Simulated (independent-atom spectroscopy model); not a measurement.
X-ray reflectivity of Bi₂Se₃ / Be / BaTiO₃ / SiO₂

Calculated: specular X-ray reflectivity by Parratt recursion with Névot-Croce roughness and Henke factors; no beam divergence or background; θ is the grazing angle of incidence, not 2θ. Photon energy 10000 eV; layers from the top.

```tsv
layer	density (g/cm³)	thickness (nm)	roughness of its top (nm)
Bi₂Se₃	6.6	42.2	0.31
Be	1.71	27.1	0.49
BaTiO₃	5.18	12.3	0.67
SiO₂	2.2	substrate	0.42
```

| θ (°) | log₁₀ R |
| --- | --- |
| 0.06 | -0.01 |
| 0.07 | -0.01 |
| 0.08 | -0.02 |
| 0.09 | -0.02 |
| 0.1 | -0.02 |
| 0.11 | -0.02 |
| 0.12 | -0.03 |
| 0.13 | -0.03 |
| 0.14 | -0.03 |
| 0.15 | -0.04 |
| 0.16 | -0.04 |
| 0.17 | -0.04 |
| 0.18 | -0.05 |
| 0.19 | -0.06 |
| 0.2 | -0.06 |
| 0.21 | -0.07 |
| 0.22 | -0.08 |
| 0.23 | -0.09 |
| 0.24 | -0.11 |
| 0.25 | -0.15 |
| 0.26 | -0.22 |
| 0.27 | -0.45 |
| 0.28 | -0.58 |
| 0.29 | -0.72 |
| 0.3 | -0.85 |
| 0.31 | -0.96 |
| 0.32 | -1.64 |
| 0.33 | -1.01 |
| 0.34 | -0.89 |
| 0.35 | -1.21 |
| 0.36 | -1.97 |
| 0.37 | -1.80 |
| 0.38 | -1.46 |
| 0.39 | -1.32 |
| 0.4 | -1.41 |
| 0.41 | -1.81 |
| 0.42 | -2.13 |
| 0.43 | -1.93 |
| 0.44 | -2.10 |
| 0.45 | -2.17 |

The reflectivity stays below one half from 0.27° on. Away from its ends the grid shows 3 minima deeper than 0.02 in log₁₀ R, and log₁₀ R is -2.2 at 0.45°.
